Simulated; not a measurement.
A run. Input:

Input:
```yaml
crystal:
  lattice:
    - [3.6551, 0.0, 0.0]
    - [0.0, 3.6551, 0.0]
    - [0.0, 0.0, 8.348]
  atoms:
    - { symbol: Ta, position: [0.0, 0.5, 0.73083] }
    - { symbol: Ta, position: [0.5, 0.0, 0.26917] }
    - { symbol: Sn, position: [0.0, 0.0, 0.0] }
    - { symbol: Sn, position: [0.5, 0.5, 0.0] }
    - { symbol: O, position: [0.5, 0.0, 0.62254] }
    - { symbol: O, position: [0.0, 0.5, 0.37746] }
kpoints:
  mp_grid: { grid: [7, 7, 3] }
basis: { xc_grid: 2 }
hamiltonian:
  xc: pbesol
  pseudopotentials: { paw: { folder: ./paw }, kind: paw }
scf:
  occupations: { method: gaussian, width: 0.05 }
relax:
  f_tol: 0.02
  max_steps: 150
  cell: {}
output: { eigenvalues: true }
```

Output (shortened):

```
Pseudopotential: Ta, paw, valence charge 13
Pseudopotential: Sn, paw, valence charge 14
Pseudopotential: O, paw, valence charge 6
Functional definition: PBEsol
Crystal: 6 atoms, lattice volume = 111.527 Å³
Basis set: ecut = 420 eV, 2195 PW (Γ), exchange–correlation on 50×50×120 points (8 copies of the dense FFT grid, shifted against one another)
Bands: 40, of which v1, the nominal top of the filled ones, is band 33 counted from 1 (32 counted from 0)
Symmetry: 16 space group operations
Space group: P4/nmm (ITA 129), of the structure as read, at distance tolerance 4.8e-5 Å
k-points: 20 of 147
SCF 1 converged in 9 iterations: F = -32627.984837 eV  dr2 = 9.95e-8
relax step   1: F+E_penalty+E_count = -32627.98483650 eV  Δ(F+E_penalty+E_count) = +0.000e0 eV  max|allowed force component| = 2.167e0 eV/Å  Δτ_max = 0.0000 Å  P = -8.946 GPa  Ω = 111.527 Å³  (9 SCF iters, dr2 threshold 1.00e-7 eV, accepted)
Crystal: 6 atoms, lattice volume = 105.106 Å³
Basis set: ecut = 420 eV, 2027 PW (Γ), exchange–correlation on 50×50×120 points (8 copies of the dense FFT grid, shifted against one another)
SCF 2 converged in 7 iterations: F = -32629.307197 eV  dr2 = 3.68e-7
relax step   2: F+E_penalty+E_count = -32629.30719745 eV  Δ(F+E_penalty+E_count) = -1.322e0 eV  max|allowed force component| = 1.475e0 eV/Å  Δτ_max = 0.1603 Å  P = -7.872 GPa  Ω = 105.106 Å³  energy of the carried Pulay correction = +6.458e-3 eV  (7 SCF …
Crystal: 6 atoms, lattice volume = 99.576 Å³
Basis set: ecut = 420 eV, 1929 PW (Γ), exchange–correlation on 50×50×120 points (8 copies of the dense FFT grid, shifted against one another)
SCF 3 converged in 7 iterations: F = -32630.638089 eV  dr2 = 2.14e-7
relax step   3: F+E_penalty+E_count = -32630.63808904 eV  Δ(F+E_penalty+E_count) = -1.331e0 eV  max|allowed force component| = 1.704e0 eV/Å  Δτ_max = 0.1388 Å  P = -4.939 GPa  Ω = 99.576 Å³  energy of the carried Pulay correction = +1.233e-2 eV  (7 SCF iters, …
Crystal: 6 atoms, lattice volume = 94.688 Å³
Basis set: ecut = 420 eV, 1847 PW (Γ), exchange–correlation on 50×50×120 points (8 copies of the dense FFT grid, shifted against one another)
SCF 4 converged in 7 iterations: F = -32631.808784 eV  dr2 = 1.06e-7
relax step   4: F+E_penalty+E_count = -32631.80878394 eV  Δ(F+E_penalty+E_count) = -1.171e0 eV  max|allowed force component| = 1.009e0 eV/Å  Δτ_max = 0.1401 Å  P = +3.390 GPa  Ω = 94.688 Å³  energy of the carried Pulay correction = +1.779e-2 eV  (7 SCF iters, …
Crystal: 6 atoms, lattice volume = 95.074 Å³
Basis set: ecut = 420 eV, 1831 PW (Γ), exchange–correlation on 50×50×120 points (8 copies of the dense FFT grid, shifted against one another)
SCF 5 converged in 7 iterations: F = -32631.316715 eV  dr2 = 1.35e-7
relax step   5: F+E_penalty+E_count = -32631.31671489 eV  Δ(F+E_penalty+E_count) = +4.921e-1 eV  max|allowed force component| = 5.616e0 eV/Å  Δτ_max = 0.1518 Å  P = +21.976 GPa  Ω = 95.074 Å³  energy of the carried Pulay correction = +1.735e-2 eV  (7 SCF …
Crystal: 6 atoms, lattice volume = 97.347 Å³
Basis set: ecut = 420 eV, 1887 PW (Γ), exchange–correlation on 50×50×120 points (8 copies of the dense FFT grid, shifted against one another)
SCF 6 converged in 10 iterations: F = -32632.094605 eV  dr2 = 2.46e-11
relax step   6: F+E_penalty+E_count = -32632.09460490 eV  Δ(F+E_penalty+E_count) = -2.858e-1 eV  max|allowed force component| = 8.514e-1 eV/Å  Δτ_max = 0.0200 Å  P = +0.956 GPa  Ω = 97.347 Å³  energy of the carried Pulay correction = +1.479e-2 eV  (10 SCF iters, accepted)
Crystal: 6 atoms, lattice volume = 99.782 Å³
Basis set: ecut = 420 eV, 1951 PW (Γ), exchange–correlation on 50×50×120 points (8 copies of the dense FFT grid, shifted against one another)
SCF 7 converged in 6 iterations: F = -32632.336177 eV  dr2 = 4.98e-7
relax step   7: F+E_penalty+E_count = -32632.33617689 eV  Δ(F+E_penalty+E_count) = -2.416e-1 eV  max|allowed force component| = 2.614e-1 eV/Å  Δτ_max = 0.0376 Å  P = +1.882 GPa  Ω = 99.782 Å³  energy of the carried Pulay correction = +1.211e-2 eV  (6 SCF …
Crystal: 6 atoms, lattice volume = 104.807 Å³
Basis set: ecut = 420 eV, 2071 PW (Γ), exchange–correlation on 50×50×120 points (8 copies of the dense FFT grid, shifted against one another)
SCF 8 converged in 7 iterations: F = -32632.420110 eV  dr2 = 1.41e-7
relax step   8: F+E_penalty+E_count = -32632.42010950 eV  Δ(F+E_penalty+E_count) = -8.393e-2 eV  max|allowed force component| = 1.729e-1 eV/Å  Δτ_max = 0.0202 Å  P = -0.853 GPa  Ω = 104.807 Å³  energy of the carried Pulay correction = +6.767e-3 eV  (7 SCF …
Crystal: 6 atoms, lattice volume = 103.239 Å³
Basis set: ecut = 420 eV, 2045 PW (Γ), exchange–correlation on 50×50×120 points (8 copies of the dense FFT grid, shifted against one another)
SCF 9 converged in 6 iterations: F = -32632.425843 eV  dr2 = 1.60e-7
relax step   9: F+E_penalty+E_count = -32632.42584276 eV  Δ(F+E_penalty+E_count) = -5.733e-3 eV  max|allowed force component| = 2.728e-2 eV/Å  Δτ_max = 0.0649 Å  P = +1.130 GPa  Ω = 103.239 Å³  energy of the carried Pulay correction = +8.408e-3 eV  (6 SCF …
Crystal: 6 atoms, lattice volume = 104.085 Å³
Basis set: ecut = 420 eV, 2055 PW (Γ), exchange–correlation on 50×50×120 points (8 copies of the dense FFT grid, shifted against one another)
SCF 10 converged in 6 iterations: F = -32632.432196 eV  dr2 = 8.13e-8
relax step  10: F+E_penalty+E_count = -32632.43219648 eV  Δ(F+E_penalty+E_count) = -6.354e-3 eV  max|allowed force component| = 6.276e-2 eV/Å  Δτ_max = 0.0290 Å  P = -0.220 GPa  Ω = 104.085 Å³  energy of the carried Pulay correction = +7.520e-3 eV  (6 SCF …
Crystal: 6 atoms, lattice volume = 103.999 Å³
SCF 11 converged in 6 iterations: F = -32632.432346 eV  dr2 = 5.56e-10
relax step  11: F+E_penalty+E_count = -32632.43234603 eV  Δ(F+E_penalty+E_count) = -1.496e-4 eV  max|allowed force component| = 5.718e-2 eV/Å  Δτ_max = 0.0038 Å  P = +0.110 GPa  Ω = 103.999 Å³  energy of the carried Pulay correction = +7.609e-3 eV  (6 SCF …
Crystal: 6 atoms, lattice volume = 104.017 Å³
SCF 12 converged in 6 iterations: F = -32632.432470 eV  dr2 = 6.88e-10
relax step  12: F+E_penalty+E_count = -32632.43246952 eV  Δ(F+E_penalty+E_count) = -1.235e-4 eV  max|allowed force component| = 6.737e-4 eV/Å  Δτ_max = 0.0019 Å  P = -0.003 GPa  Ω = 104.017 Å³  energy of the carried Pulay correction = +7.591e-3 eV  (6 SCF …
Crystal: 6 atoms, lattice volume = 104.017 Å³
Basis set: ecut = 420 eV, 2055 PW (Γ), exchange–correlation on 54×54×90 points (8 copies of the dense FFT grid, shifted against one another)
SCF 13 converged in 8 iterations: F = -32632.456366 eV  dr2 = 3.07e-12
relax step  13: F+E_penalty+E_count = -32632.45636577 eV  Δ(F+E_penalty+E_count) = -2.390e-2 eV  max|allowed force component| = 2.664e-3 eV/Å  Δτ_max = 0.0000 Å  P = +0.295 GPa  Ω = 104.017 Å³  stress off target by 4.95e-1 GPa  SCF on the basis re-selected at …
Crystal: 6 atoms, lattice volume = 104.448 Å³
Basis set: ecut = 420 eV, 2047 PW (Γ), exchange–correlation on 54×54×90 points (8 copies of the dense FFT grid, shifted against one another)
SCF 14 converged in 6 iterations: F = -32632.457829 eV  dr2 = 1.03e-8
relax step  14: F+E_penalty+E_count = -32632.45782943 eV  Δ(F+E_penalty+E_count) = -1.464e-3 eV  max|allowed force component| = 2.724e-2 eV/Å  Δτ_max = 0.0043 Å  P = +0.119 GPa  Ω = 104.448 Å³  energy of the carried Pulay correction = -4.351e-4 eV  (6 SCF …
Crystal: 6 atoms, lattice volume = 105.009 Å³
Basis set: ecut = 420 eV, 2063 PW (Γ), exchange–correlation on 54×54×90 points (8 copies of the dense FFT grid, shifted against one another)
SCF 15 converged in 6 iterations: F = -32632.458208 eV  dr2 = 3.04e-9
relax step  15: F+E_penalty+E_count = -32632.45820751 eV  Δ(F+E_penalty+E_count) = -3.781e-4 eV  max|allowed force component| = 2.371e-2 eV/Å  Δτ_max = 0.0050 Å  P = -0.032 GPa  Ω = 105.009 Å³  energy of the carried Pulay correction = -1.001e-3 eV  (6 SCF …
Crystal: 6 atoms, lattice volume = 105.350 Å³
SCF 16 converged in 6 iterations: F = -32632.458263 eV  dr2 = 1.87e-8
relax step  16: F+E_penalty+E_count = -32632.45826334 eV  Δ(F+E_penalty+E_count) = -5.583e-5 eV  max|allowed force component| = 1.778e-3 eV/Å  Δτ_max = 0.0146 Å  P = +0.025 GPa  Ω = 105.350 Å³  energy of the carried Pulay correction = -1.343e-3 eV  (6 SCF …
Crystal: 6 atoms, lattice volume = 105.350 Å³
SCF 17 converged in 6 iterations: F = -32632.459796 eV  dr2 = 1.30e-11
relax step  17: F+E_penalty+E_count = -32632.45979626 eV  Δ(F+E_penalty+E_count) = -1.533e-3 eV  max|allowed force component| = 1.700e-3 eV/Å  Δτ_max = 0.0000 Å  P = +0.050 GPa  Ω = 105.350 Å³  stress off target by 6.60e-2 GPa  SCF on the basis re-selected at …
Crystal: 6 atoms, lattice volume = 105.496 Å³
SCF 18 converged in 6 iterations: F = -32632.459691 eV  dr2 = 7.50e-11
relax step  18: F+E_penalty+E_count = -32632.45969114 eV  Δ(F+E_penalty+E_count) = +1.051e-4 eV  max|allowed force component| = 9.321e-4 eV/Å  Δτ_max = 0.0014 Å  P = +0.007 GPa  Ω = 105.496 Å³  energy of the carried Pulay correction = -1.465e-4 eV  (6 SCF …
Crystal: 6 atoms, lattice volume = 105.496 Å³
SCF 19 converged in 8 iterations: F = -32632.459818 eV  dr2 = 3.21e-15
relax step  19: F+E_penalty+E_count = -32632.45981808 eV  Δ(F+E_penalty+E_count) = -1.269e-4 eV  max|allowed force component| = 9.191e-4 eV/Å  Δτ_max = 0.0000 Å  P = +0.008 GPa  Ω = 105.496 Å³  stress off target by 1.25e-2 GPa  SCF on the basis re-selected at …
SCF converged after 8 iterations
Stability not checked: this state was not tested for a lower state beside it, because too few of the mixer's solves of this state at the end of the SCF gave a …
Free energy (F): -32632.459818 eV
Harris-Foulkes:  -32632.459818 eV  (|F-HF|=7.28e-12)
Internal energy: -32632.448460 eV  (E = F + TS)
E sigma→0 (E₀):  -32632.454139 eV
Entropy (-TS):   -0.011358 eV (-1.893 meV/atom)
Fermi energy:    13.539688 eV
--- Per-component energies (eV) ---
  E_band       = -437.183980
  E_kinetic    = 1454.500995
  E_local      = -3897.151505  (includes V_loc(G=0)·N_el)
  E_nonlocal   = 382.726543
  E_hartree    = 1685.887719
  E_xc         = -1025.462990
  E_vxc        = -805.503617  (∫ρ·V_xc dr)
  E_paw        = -25267.967029  (= ΣΔE_a)
  E_vpaw       = -943.534102  (= ΣTr[D̂ρ^β])
  E_aug_tail   = 0.002268  (compensation charges beyond the density's cutoff)
  E_ewald      = -5966.052142
  E_core_change = 1.067681  (= ΣΔE_core)
  E_smearing   = -0.011358  (= −TS)
  E_closure    =  0.000000  (closes the sum)
  Σ components = -32632.459818   (vs F -32632.459818, Δ=0.00e0)
--- Forces (eV/Å), atoms counted from 1 ---
  atom   1  Ta     0.00000000     0.00000000    -0.00091912
  atom   2  Ta     0.00000000     0.00000000     0.00091912
  atom   3  Sn     0.00000000     0.00000000     0.00000000
  atom   4  Sn     0.00000000     0.00000000     0.00000000
  atom   5  O      0.00000000     0.00000000    -0.00079229
  atom   6  O      0.00000000     0.00000000     0.00079229
  max |Σ_I F_I| component: 1.73e-18 eV/Å
--- Stress (GPa, compression-positive) ---
        0.012512       0.000000       0.000000
        0.000000       0.012512       0.000000
        0.000000       0.000000      -0.000481
  P = ⅓ Tr σ = 0.0082 GPa (0.082 kbar)
--- Band table (eV; the first three rows and the last of 20) ---
  k-point 0: bands = ["-55.8570", "-55.8535", "-22.5314", "-22.4713", "-22.2942", "-22.2942", "-22.2608", "-22.2608", "-8.4146", "-8.1801", "-7.9881", "-7.9121", "-7.9121", "-7.6782", "-7.6782", "-7.6509", "-7.5881", "-7.4043", "-5.6595", "-5.2793", "2.2519", …
  k-point 1: bands = ["-55.8570", "-55.8535", "-22.5301", "-22.4727", "-22.2945", "-22.2945", "-22.2605", "-22.2605", "-8.4146", "-8.1778", "-7.9882", "-7.9119", "-7.9119", "-7.6781", "-7.6781", "-7.6509", "-7.5881", "-7.4043", "-5.6397", "-5.2810", "1.9839", …
  k-point 2: bands = ["-55.8568", "-55.8536", "-22.5289", "-22.4752", "-22.2953", "-22.2922", "-22.2656", "-22.2621", "-8.3704", "-8.1503", "-7.9651", "-7.9025", "-7.9006", "-7.6918", "-7.6899", "-7.6726", "-7.6047", "-7.4613", "-5.6278", "-5.2847", "2.4269", …
  k-point 19: bands = ["-55.8547", "-55.8545", "-22.4999", "-22.4970", "-22.3176", "-22.3154", "-22.2746", "-22.2734", "-8.1620", "-8.1223", "-7.9542", "-7.9434", "-7.8797", "-7.8533", "-7.6680", "-7.6561", "-7.5907", "-7.5614", "-5.3916", "-5.3743", …
--- Relaxed structure (16 steps of the walk, 15 accepted, 3 SCFs on fresh bases) ---
  F+E_penalty+E_count = -32632.45981808 eV   max|allowed force component| = 9.191e-4 eV/Å   (the final SCF, on the basis selected at the relaxed cell)
  cell:  # Å, volume = 105.4960 Å³
    - [4.0026267658517485, 0.0, 0.0]
    - [0.0, 4.002626765851748, 0.0]
    - [0.0, 0.0, 6.584849594052815]
  atoms:
    - { symbol: Ta, position: [0.0, 0.5, 0.673731913577198] }
    - { symbol: Ta, position: [0.5, 0.0, 0.32626808642280164] }
    - { symbol: Sn, position: [0.0, 0.0, -2.510929803711831e-19] }
    - { symbol: Sn, position: [0.5, 0.5, -2.51092980371185e-19] }
    - { symbol: O, position: [0.5, 0.0, 0.6074984738613916] }
    - { symbol: O, position: [0.0, 0.5, 0.39250152613860867] }
```

Cost: about 3.0 core-minutes (a rough figure) on shared cores.

The start of the workflow was typed in or built on a structure type; neither database checked (COD, Materials Project) lists it. Its standing as an ambient phase is unchecked. The PBEsol relaxation kept the symmetry of its start; its stability against distortions is not shown here. No spin polarisation was allowed. Spin–orbit coupling is left out wherever it is not named.

Potentials: the earlier of the program's two PAW sets. The files were generated under PBE; for other functionals the program regenerates the frozen cores, and for LDA and PBEsol the local potential too.

The program is a plane-wave DFT code.
